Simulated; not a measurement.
Consider the following.

RuS$_{2}$:
```cif
data_Ru4S8
_chemical_formula_sum 'Ru4 S8'
_space_group_name_H-M_alt 'P 1'
_space_group_IT_number 1
_cell_length_a 5.63192
_cell_length_b 5.63192
_cell_length_c 5.63192
_cell_angle_alpha 90.000
_cell_angle_beta 90.000
_cell_angle_gamma 90.000
loop_
_space_group_symop_operation_xyz
  'x, y, z'
loop_
_atom_site_label
_atom_site_type_symbol
_atom_site_fract_x
_atom_site_fract_y
_atom_site_fract_z
_atom_site_occupancy
Ru1 Ru 0.00000 0.00000 0.00000 1
Ru2 Ru 0.50000 0.00000 0.50000 1
Ru3 Ru 0.50000 0.50000 0.00000 1
Ru4 Ru 0.00000 0.50000 0.50000 1
S1 S 0.38791 0.38791 0.38791 1
S2 S 0.11209 0.61209 0.88791 1
S3 S 0.88791 0.11209 0.61209 1
S4 S 0.61209 0.88791 0.11209 1
S5 S 0.61209 0.61209 0.61209 1
S6 S 0.88791 0.38791 0.11209 1
S7 S 0.11209 0.88791 0.38791 1
S8 S 0.38791 0.11209 0.88791 1
```

This is the r²SCAN-relaxed structure.

Q: All from r²SCAN (plane waves, PAW), unless another level is named. Estimate the static dielectric constant ε0 (ions relaxed, cell fixed).

A: 17.5.

Q: And the Born charges (a third of the trace)?

A: Ru -3.74, S +1.87 e.

Q: Predict the Bader charges.

A: Ru +0.67, S -0.33 e.

Q: And the electronic dielectric constant ε∞ (DFPT)?

A: 14.5.

Space group Pa-3. Symmetry was held in the r²SCAN relaxation; phonons on a q-mesh show no instability. No spin polarisation was allowed. Spin–orbit coupling is left out wherever it is not named.

Potentials: the later of the program's two PAW sets.
